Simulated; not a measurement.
A starting guess for AlAs:

```
CELL_PARAMETERS angstrom
      0.00000     2.79734     2.79734
      2.79734     0.00000     2.79734
      2.79734     2.79734     0.00000
ATOMIC_POSITIONS crystal
  As 0.75000 0.75000 0.75000
  Al 0.00000 0.00000 0.00000
```

Question: What pressure does PBEsol (plane waves, PAW) find here?

Answer: 3.4 GPa.

Question: Cell and atoms are relaxed under the start's symmetry. What changes?

Answer: The volume grows by 4.3 % and the energy changes by -10 meV/atom; space group F-43m. Structure at the end of this first relaxation, on a coarse k-mesh:
```
CELL_PARAMETERS angstrom
      0.00000     2.83677     2.83677
      2.83677     0.00000     2.83677
      2.83677     2.83677     0.00000
ATOMIC_POSITIONS crystal
  As 0.75000 0.75000 0.75000
  Al 0.00000 0.00000 0.00000
```

Symmetry was held in the PBEsol relaxation.

Potentials: the later of the program's two PAW sets.
